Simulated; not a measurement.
P₂Ru in space group Pnnm (No. 58; Ru on 2a, P on 4g) under volume change, the unnamed program at the PBE level (PAW), shape and atoms relaxed at each volume.

| V (Å³/atom) | E − E(relaxed) (meV/atom) | P (GPa) |
|---|---|---|
| 13.389 | 82.1 | 21.71 |
| 13.830 | 34.3 | 13.22 |
| 14.272 | 8.1 | 6.05 |
| 14.713 | 0.0 | -0.01 |
| 15.154 | 7.3 | -5.13 |
| 15.596 | 27.5 | -9.44 |
| 16.037 | 58.7 | -13.08 |

Problem. What does a third-order Birch–Murnaghan fit give for V₀, B₀ and B′?

Solution. V₀ = 14.71 Å³/atom, B₀ = 185 GPa, B′ = 4.6.

The workflow started from an entry of the Crystallography Open Database (COD). Whether it is the stable phase at ambient conditions was not checked. The cell was relaxed with PBE under the symmetry of its start; whether a distortion lowers the energy is not shown. No spin polarisation was allowed.

Potentials: the later of the program's two PAW sets.
